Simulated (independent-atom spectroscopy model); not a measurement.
Calculated: angle-resolved photoelectron peak ratio of a uniform film on a substrate, with effective attenuation lengths from TPP-2M inelastic mean free paths (nominal band gaps) corrected for elastic scattering by the single-scattering albedo, Dirac-Hartree-Slater cross sections, magic-angle geometry in the dipole approximation. Angles are from the surface normal. Film Cr (6.7 g/cm³) on Si (2.33 g/cm³), photon energy 9251.7 eV, peaks Cr 1s (film) and Si 1s (substrate).

Attenuation lengths: 4.02 nm for the film peak in the film, 8.32 nm for the substrate peak in the film and 12.1 nm in the substrate.

Problem. The model is R = R∞·[1 − exp(−d/(L_f cos θ))]/exp(−d/(L_s cos θ)), with L_f and L_s the lengths of the film and substrate peaks in the film, and R∞ = 3.757 the ratio of the two bulk signals. How thick is the film?

```csv
emission angle (°),film/substrate ratio
0,25.2
10,26.0
20,28.6
30,34.2
40,46.0
45,56.8
50,74.6
55,107
```

Solution. d = 16 nm. At normal emission 1 − exp(−d/L_f) = 0.981 and exp(−d/L_s) = 0.146, which gives R ≈ 25.2.
